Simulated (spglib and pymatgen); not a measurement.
ZrPbO3 in Pm-3m

Space group Pm-3m (No. 221); a = 4.209 Å, b = 4.209 Å, c = 4.209 Å, α = 90.00°, β = 90.00°, γ = 90.00°

```csv
atom,site,symmetry,x,y,z
Zr,1a,m-3m,0.0000,0.0000,0.0000
Pb,1b,m-3m,0.5000,0.5000,0.5000
O,3d,4/mm.m,0.0000,0.0000,0.5000
```

Task: Generate every atomic position in the conventional cell.

Result: 5 atoms, in fractional coordinates:

| atom | x | y | z |
|---|---|---|---|
| Zr | 0.0000 | 0.0000 | 0.0000 |
| Pb | 0.5000 | 0.5000 | 0.5000 |
| O | 0.0000 | 0.0000 | 0.5000 |
| O | 0.0000 | 0.5000 | 0.0000 |
| O | 0.5000 | 0.0000 | 0.0000 |

Structure: Materials Project mp-1068577, relaxed with DFT. By spglib and pymatgen, symprec 0.01 Å.
